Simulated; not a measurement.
An unnamed-code run. Input:

Unnamed-code input:
```yaml
crystal:
  lattice:
    - [0.0, 2.475, 2.475]
    - [2.475, 0.0, 2.475]
    - [2.475, 2.475, 0.0]
  atoms:
    - { symbol: Pb, position: [0.0, 0.0, 0.0] }
kpoints:
  mp_grid: { grid: [11, 11, 11] }
basis: { xc_grid: 2 }
hamiltonian:
  xc: pbesol
  pseudopotentials: { kind: paw }
scf:
  occupations: { method: gaussian, width: 0.1 }
relax:
  f_tol: 0.02
  max_steps: 150
  cell: {}
output: { eigenvalues: true }
```

Output (shortened):

```
Relaxation: its limit of steps is 150 (relax.max_steps)
Pseudopotentials: kind: paw
Pseudopotential: Pb, paw, valence charge 14
Functional definition: PBEsol
Crystal: 1 atoms, lattice volume = 30.322 Å³
Basis set: ecut = 420 eV, 609 PW (Γ), exchange–correlation on 48×48×48 points (8 copies of the dense FFT grid, shifted against one another)
Bands: 11, of which v1, the nominal top of the filled ones, is band 7 counted from 1 (6 counted from 0)
Symmetry: 48 space group operations
Space group: Fm-3m (ITA 225), of the structure as read, at distance tolerance 3.1e-5 Å
k-points: 56 of 1331
PAW frozen core: Pb, regenerated for the run's functional, and the local potential with it
Initial wavefunctions: pseudopotential atomic-orbital guess
Eigensolver: davidson
Functional: x = pbesol(κ = 0.804, μ = 0.12345679012345678), c = pbesol(β = 0.046)
SCF iter   1: F=—  HF=-11754.949578 eV  |F-HF|=—  |Δ(HF+E_count)|=         —  Δρ=1.86e-3  dr2=8.49e-4  ethr=1.77e-3  ⟨swp⟩=5.6  Hψ=4047  notcnv=0
all-band conjugate gradients solve this SCF's bands
preconditioner: auto → none
SCF iter   2: F=—  HF=-11754.948872 eV  |F-HF|=—  |Δ(HF+E_count)|=   7.06e-4  Δρ=1.16e-3  dr2=3.67e-4  ethr=6.07e-6  ⟨swp⟩=2.6  Hψ=1414  notcnv=0
SCF iter   3: F=—  HF=-11754.948769 eV  |F-HF|=—  |Δ(HF+E_count)|=   1.04e-4  Δρ=6.50e-4  dr2=1.05e-4  ethr=2.62e-6  ⟨swp⟩=2.0  Hψ=989  notcnv=0
SCF iter   4: F=—  HF=-11754.948719 eV  |F-HF|=—  |Δ(HF+E_count)|=   5.01e-5  Δρ=1.57e-4  dr2=5.85e-6  ethr=7.47e-7  ⟨swp⟩=2.3  Hψ=1003  notcnv=0
SCF iter   5: F=—  HF=-11754.948720 eV  |F-HF|=—  |Δ(HF+E_count)|=   1.20e-6  Δρ=1.96e-5  dr2=7.15e-8  ethr=4.18e-8  ⟨swp⟩=2.0  Hψ=945  notcnv=0
SCF iter   6: F=-11754.948720 eV  HF=-11754.948720 eV  |F-HF|=3.47e-9  |Δ(HF+E_count)|=   5.73e-9  Δρ=3.05e-6  dr2=3.51e-9  ethr=5.11e-10  ⟨swp⟩=4.4  Hψ=3077  notcnv=0
SCF 1 converged in 6 iterations: F = -11754.948720 eV  dr2 = 3.51e-9
relax step   1: F+E_penalty+E_count = -11754.94871987 eV  Δ(F+E_penalty+E_count) = +0.000e0 eV  max|allowed force component| = 0.000e0 eV/Å  Δτ_max = 0.0000 Å  P = -0.633 GPa  Ω = 30.322 Å³  (6 SCF iters, dr2 threshold 1.00e-7 eV, accepted)
density extrapolation: transplant  |δρ|_rms = 6.292e-3 e/Å³  SAD shift = 1.024e-2 e/Å³
Crystal: 1 atoms, lattice volume = 29.887 Å³
Basis set: ecut = 420 eV, 561 PW (Γ), exchange–correlation on 48×48×48 points (8 copies of the dense FFT grid, shifted against one another)
Initial density: handed on by an earlier stage of this run
Initial wavefunctions: those handed on with the density
iter 1 solved again at ethr=3.02e-8 eV; its pass at ethr=3.10e-3 eV (dr2=4.22e-6 eV) is discarded
SCF iter   1: F=—  HF=-11754.949581 eV  |F-HF|=—  |Δ(HF+E_count)|=         —  Δρ=1.97e-4  dr2=1.26e-5  ethr=3.02e-8  ⟨swp⟩=3.4  Hψ=5866  notcnv=0
preconditioner: auto → none
SCF iter   2: F=—  HF=-11754.949578 eV  |F-HF|=—  |Δ(HF+E_count)|=   2.78e-6  Δρ=7.48e-5  dr2=7.88e-7  ethr=3.02e-8  ⟨swp⟩=2.0  Hψ=1003  notcnv=0
SCF iter   3: F=—  HF=-11754.949579 eV  |F-HF|=—  |Δ(HF+E_count)|=   5.79e-7  Δρ=3.37e-5  dr2=1.51e-7  ethr=4.06e-10  ⟨swp⟩=6.4  Hψ=3125  notcnv=0
SCF iter   4: F=-11754.949579 eV  HF=-11754.949579 eV  |F-HF|=5.82e-11  |Δ(HF+E_count)|=   1.53e-7  Δρ=9.71e-7  dr2=1.43e-10  ethr=4.06e-10  ⟨swp⟩=5.3  Hψ=2595  notcnv=0
SCF 2 converged in 4 iterations: F = -11754.949579 eV  dr2 = 1.43e-10
relax step   2: F+E_penalty+E_count = -11754.94957892 eV  Δ(F+E_penalty+E_count) = -8.591e-4 eV  max|allowed force component| = 0.000e0 eV/Å  Δτ_max = 0.0000 Å  P = +0.047 GPa  Ω = 29.887 Å³  energy of the carried Pulay correction = +5.374e-5 eV  (4 SCF iters, dr2 threshold 1.00e-7 eV, accepted)
Crystal: 1 atoms, lattice volume = 29.887 Å³
Initial wavefunctions: pseudopotential atomic-orbital guess (no wavefunctions were taken with the density)
iter 1 solved again at ethr=1.24e-7 eV; its pass at ethr=3.10e-3 eV (dr2=1.73e-5 eV) is discarded
SCF iter   1: F=—  HF=-11754.949522 eV  |F-HF|=—  |Δ(HF+E_count)|=         —  Δρ=2.15e-5  dr2=2.87e-8  ethr=1.24e-7  ⟨swp⟩=3.4  Hψ=5903  notcnv=0
preconditioner: auto → none
SCF iter   2: F=—  HF=-11754.949523 eV  |F-HF|=—  |Δ(HF+E_count)|=   1.38e-6  Δρ=9.69e-6  dr2=4.70e-9  ethr=2.05e-10  ⟨swp⟩=2.2  Hψ=1002  notcnv=0
SCF iter   3: F=—  HF=-11754.949523 eV  |F-HF|=—  |Δ(HF+E_count)|=   2.89e-9  Δρ=2.10e-6  dr2=2.28e-10  ethr=3.36e-11  ⟨swp⟩=1.3  Hψ=655  notcnv=0
SCF iter   4: F=-11754.949523 eV  HF=-11754.949523 eV  |F-HF|=7.28e-12  |Δ(HF+E_count)|=  1.78e-10  Δρ=1.61e-7  dr2=2.67e-12  ethr=1.00e-12  ⟨swp⟩=5.1  Hψ=3557  notcnv=0
SCF 3 converged in 4 iterations: F = -11754.949523 eV  dr2 = 2.67e-12
relax step   3: F+E_penalty+E_count = -11754.94952340 eV  Δ(F+E_penalty+E_count) = +5.552e-5 eV  max|allowed force component| = 0.000e0 eV/Å  Δτ_max = 0.0000 Å  P = +0.047 GPa  Ω = 29.887 Å³  stress off target by 4.66e-2 GPa  SCF on the basis re-selected at this cell (its energy is not comparable with the rows above)  (4 SCF iters)
basis re-selected at this cell: Δ(F+E_penalty+E_count) = +5.552e-5 eV, ΔP = -0.001 GPa vs the last step
SCF converged after 4 iterations
Stability not checked (too_few_readings)
Free energy (F): -11754.949523 eV
Harris-Foulkes:  -11754.949523 eV  (|F-HF|=7.28e-12)
Internal energy: -11754.947657 eV  (E = F + TS)
E sigma→0 (E₀):  -11754.948590 eV
Entropy (-TS):   -0.001866 eV (-1.866 meV/atom)
Fermi energy:    11.096271 eV
--- Per-component energies (eV) ---
  E_band       = -35.730818
  E_kinetic    = 289.314432
  E_local      = -1007.196303  (includes V_loc(G=0)·N_el)
  E_nonlocal   = 351.649410
  E_hartree    = 399.440543
  E_xc         = -219.184248
  E_vxc        = -132.976879  (∫ρ·V_xc dr)
  E_paw        = -10255.652887  (= ΣΔE_a)
  E_vpaw       = -335.402588  (= ΣTr[D̂ρ^β])
  E_aug_tail   = 0.000048  (compensation charges beyond the density's cutoff)
  E_ewald      = -1313.380767
  E_core_change = 0.062117  (= ΣΔE_core)
  E_smearing   = -0.001866  (= −TS)
  E_closure    = 0.000000  (closes the sum)
  Σ components = -11754.949523   (vs F -11754.949523, Δ=0.00e0)
  [band-id]    e_kinetic+e_local+e_nonlocal+2·e_hartree+e_vxc+e_vpaw+e_augmentation_tail = -35.730796   (vs E_band -35.730818, Δ=2.20e-5)
--- Forces (eV/Å), atoms counted from 1 ---
  atom   1  Pb     0.00000000     0.00000000     0.00000000
  max |Σ_I F_I| component: 0.0 eV/Å
--- Stress (GPa, compression-positive) ---
        0.046602       0.000000       0.000000
        0.000000       0.046602       0.000000
        0.000000       0.000000       0.046602
  P = ⅓ Tr σ = 0.0466 GPa (0.466 kbar)
  The stress holds the Pulay correction. Without it, at fixed plane waves, as pw.x and ABINIT print it: P = 0.0268 GPa
  The stress includes an estimate of the error left by incomplete SCF convergence (largest component  0.0000 GPa; it does not cover the PAW one-centre terms).
--- Band table (eV; the first three rows and the last of 56) ---
  k-point 0: bands = ["-6.0164", "-6.0164", "-6.0164", "-5.8684", "-5.8684", "-0.8588", "18.5288", "18.5288", "18.5288", "20.7520", "22.5034"]
  k-point 1: bands = ["-6.0169", "-6.0042", "-6.0042", "-5.8690", "-5.8690", "-0.6970", "16.7471", "18.3300", "18.3300", "20.4630", "23.2180"]
  k-point 2: bands = ["-6.0203", "-5.9826", "-5.9826", "-5.8591", "-5.8591", "-0.2111", "13.8704", "17.8653", "17.8653", "20.1621", "23.4462"]
  k-point 55: bands = ["-6.0236", "-5.9670", "-5.9182", "-5.8191", "-5.6992", "4.3322", "9.3356", "9.6387", "11.7743", "20.9818", "23.2825"]
  band table: 11 of 11 bands, residual norms ≤ 1.0e-3 eV
--- Relaxed structure (2 steps of the walk, 2 accepted, 1 SCFs on fresh bases) ---
  F+E_penalty+E_count = -11754.94952340 eV   max|allowed force component| = 0.000e0 eV/Å   (the final SCF, on the basis selected at the relaxed cell)
to start a new deck from the relaxed geometry:
  cell:  # Å, volume = 29.8869 Å³
    - [0.0, 2.463108272693353, 2.463108272693353]
    - [2.463108272693353, 0.0, 2.463108272693353]
    - [2.463108272693353, 2.463108272693353, 0.0]
  atoms:
    - { symbol: Pb, position: [0.0, 0.0, 0.0] }
```

Cost: very roughly 8 core-seconds on shared cores.

The cell was relaxed with PBEsol under the symmetry of its start. Spin–orbit coupling is left out wherever it is not named.

Potentials: the later of the program's two PAW sets.

The unnamed code is a plane-wave DFT program.
